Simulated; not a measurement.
BaNbHO₂:
```
BaNbHO2
1.0
    4.13808     0.00000     0.00000
    0.00000     4.13808     0.00000
    0.00000     0.00000     3.95930
Ba Nb O H
1 1 2 1
Direct
  0.50000   0.50000   0.50000
  0.00000   0.00000   0.00000
  0.50000   0.00000   0.00000
  0.00000   0.50000   0.00000
  0.00000   0.00000   0.50000
```

Relaxed with r²SCAN in a plane-wave PAW code. Indices refer to the conventional cell of P4/mmm, a = b = 4.138 Å, c = 3.959 Å, α = β = γ = 90.00°.

Question: Simulate the powder diffraction pattern (Co Kα, λ = 1.79026 Å; lines above 1 %) up to 2θ = 90°.

Answer: Simulated powder pattern, Co Kα, λ = 1.79026 Å (kinematic, ideal powder, no thermal factors, no anomalous dispersion; the 30 strongest lines at most, above 1 %, up to 2θ = 90°):

```
2θ (°)  d (Å)  I/Imax (%)    hkl
------  -----  ----------  -----
24.99   4.138         2.8  (100)
35.63   2.926          40  (110)
36.47   2.861         100  (101)
44.72   2.353         5.6  (111)
51.27   2.069          25  (200)
53.77   1.980          11  (002)
64.54   1.677          39  (211)
66.18   1.640          14  (112)
75.44   1.463         7.9  (220)
77.48   1.430          15  (202)
86.32   1.309         7.5  (310)
86.82   1.303         9.1  (301)
```

The start of the workflow was typed in or built on a structure type; neither database checked (COD, Materials Project) lists it. Whether it is the stable phase at ambient conditions was not checked. The r²SCAN relaxation kept the symmetry of its start; its stability against distortions is not shown here. The workflow began spin-polarised and lost its moments. The cell computed holds one magnetic atom, so no antiferromagnetic order was within reach. Scalar-relativistic: spin–orbit coupling is off unless named, which matters more the heavier the elements.

Potentials: the earlier of the program's two PAW sets. The files were generated under PBE; for other functionals the program regenerates the frozen cores, and for LDA and PBEsol the local potential too.
